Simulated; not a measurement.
YTaN3:
```yaml
crystal:
  lattice:
    - [2.80957, 1.62211, 4.67846]
    - [-2.80957, 1.62211, 4.67846]
    - [0.00000, -3.24422, 4.67846]
  atoms:
    - { symbol: Y, position: [0.52337, 0.52337, 0.52337] }
    - { symbol: Y, position: [0.02337, 0.02337, 0.02337] }
    - { symbol: Ta, position: [0.79239, 0.79239, 0.79239] }
    - { symbol: Ta, position: [0.29239, 0.29239, 0.29239] }
    - { symbol: N, position: [0.96167, 0.14004, 0.56421] }
    - { symbol: N, position: [0.56421, 0.96167, 0.14004] }
    - { symbol: N, position: [0.14004, 0.56421, 0.96167] }
    - { symbol: N, position: [0.06421, 0.64004, 0.46167] }
    - { symbol: N, position: [0.64004, 0.46167, 0.06421] }
    - { symbol: N, position: [0.46167, 0.06421, 0.64004] }
```

Relaxed with r²SCAN. Special points in fractions of this cell's reciprocal vectors: Γ (0.000, 0.000, 0.000); T (0.500, 0.500, 0.500); H2 (0.753, 0.247, 0.500); H0 (0.500, -0.247, 0.247); L (0.500, 0.000, 0.000); S0 (0.373, -0.373, 0.000); S2 (0.627, 0.000, 0.373); F (0.500, 0.000, 0.500).

List the band energies nearest the Fermi level at these points for r²SCAN in a plane-wave PAW code.

In eV from the Fermi level; about four levels below and three above (degenerate sets whole), none deeper than 8.9 eV; points with the same levels are listed once.

```
k                                 below                above
--  -----------------------------------  -------------------
Γ   -1.13 -1.13 -1.12 -0.63 -0.63 -0.47       0.04 0.04 0.17
T   -0.62 -0.62 -0.62 -0.62 -0.45 -0.45  4.40 4.40 4.40 4.40
H2              -0.42 -0.42 -0.15 -0.15  3.54 3.54 4.50 4.50
L               -0.72 -0.72 -0.47 -0.47  0.13 0.13 3.40 3.40
S0              -0.83 -0.75 -0.58 -0.18       0.25 3.03 3.68
F               -1.31 -1.06 -0.64 -0.24       0.06 0.24 2.86
```

Space group R3c. The start of the workflow was typed in or built on a structure type; neither database checked (COD, Materials Project) lists it. Its standing as an ambient phase is unchecked. Symmetry was held in the r²SCAN relaxation; its stability against distortions is not shown here. The run is not spin-polarised. Spin–orbit coupling is left out wherever it is not named.

Potentials: the earlier of the program's two PAW sets. The files were generated under PBE; for other functionals the program regenerates the frozen cores, and for LDA and PBEsol the local potential too.
